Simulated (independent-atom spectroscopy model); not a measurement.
## X-ray reflectivity of HfO₂ / MgO / TiN / InP

Model calculation of the specular X-ray reflectivity by Parratt recursion with Névot-Croce roughness and Henke factors; no beam divergence or background; θ is the grazing angle of incidence, not 2θ. Photon energy 17479.3 eV; layers from the top.

```
layer  density (g/cm³)  thickness (nm)  roughness of its top (nm)
 HfO₂             8.87            18.8                       0.25
  MgO              3.2            6.88                       0.41
  TiN             4.72            3.04                       0.63
  InP             4.81       substrate                       0.79
```

(θ (°), log₁₀ R): (0.070, -0.03), (0.090, -0.04), (0.110, -0.05), (0.130, -0.07), (0.150, -0.10), (0.170, -0.16), (0.190, -0.41), (0.210, -1.43), (0.230, -1.03), (0.250, -1.21), (0.270, -1.92), (0.290, -2.04), (0.310, -1.83), (0.330, -1.87), (0.350, -2.13), (0.370, -2.75), (0.390, -2.67), (0.410, -2.26), (0.430, -2.29), (0.450, -2.77), (0.470, -3.54), (0.490, -2.87), (0.510, -2.68), (0.530, -2.83), (0.550, -3.25), (0.570, -3.62), (0.590, -3.36), (0.610, -3.15), (0.630, -3.15), (0.650, -3.41), (0.670, -3.94), (0.690, -3.84), (0.710, -3.46), (0.730, -3.40), (0.750, -3.65), (0.770, -4.23), (0.790, -4.14), (0.810, -3.77), (0.830, -3.72), (0.850, -3.91), (0.870, -4.29), (0.890, -4.44), (0.910, -4.18), (0.930, -4.02), (0.950, -4.07), (0.970, -4.36), (0.990, -4.76), (1.010, -4.53), (1.030, -4.27), (1.050, -4.28), (1.070, -4.53), (1.090, -4.90), (1.110, -4.81), (1.130, -4.57), (1.150, -4.53), (1.170, -4.68), (1.190, -4.96), (1.210, -5.09), (1.230, -4.89), (1.250, -4.77)

The reflectivity stays below one half from 0.19° on. Away from its ends the grid shows 11 minima deeper than 0.02 in log₁₀ R, and log₁₀ R is -4.8 at 1.25°. Above the critical angle this step would barely resolve the fastest fringes.
